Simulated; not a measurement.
Yb:
```yaml
crystal:
  lattice:
    - [0.00000, 2.45752, 2.45752]
    - [2.45752, 0.00000, 2.45752]
    - [2.45752, 2.45752, 0.00000]
  atoms:
    - { symbol: Yb, position: [0.00000, 0.00000, 0.00000] }
```

Relaxed with LDA. Special points in fractions of this cell's reciprocal vectors: Γ (0.000, 0.000, 0.000); X (0.500, 0.000, 0.500); U (0.625, 0.250, 0.625); K (0.375, 0.375, 0.750); L (0.500, 0.500, 0.500); W (0.500, 0.250, 0.750).

Question: List the band energies nearest the Fermi level at these points for the unnamed program at the LDA level (PAW).

Answer: In eV from the Fermi level; about four levels below and three above (degenerate sets whole), none deeper than 8.9 eV; points with the same levels are listed once.

| k | below | above |
|---|---|---|
| Γ | -0.45 -0.45 -0.45 -0.30 -0.30 -0.30 | 2.99 2.99 2.99 |
| X | -0.37 -0.35 -0.35 -0.24 | 2.67 7.53 8.08 8.08 |
| U | -0.42 -0.36 -0.34 -0.17 | 0.09 1.77 5.13 |
| L | -0.44 -0.33 -0.33 -0.30 | 1.04 2.74 2.74 |
| W | -0.41 -0.41 -0.37 -0.03 | 1.00 1.00 3.43 |

Space group Fm-3m (fcc (Cu type)). The LDA relaxation kept the symmetry of its start. The workflow began spin-polarised and lost its moments. The volume lies over 15 % below that of the usual cell of this phase: another minimum, or an error of the functional. The 4f shell is in the valence. No Hubbard U is applied. Scalar-relativistic: spin–orbit coupling is off unless named, which matters more the heavier the elements.

Potentials: the later of the program's two PAW sets.
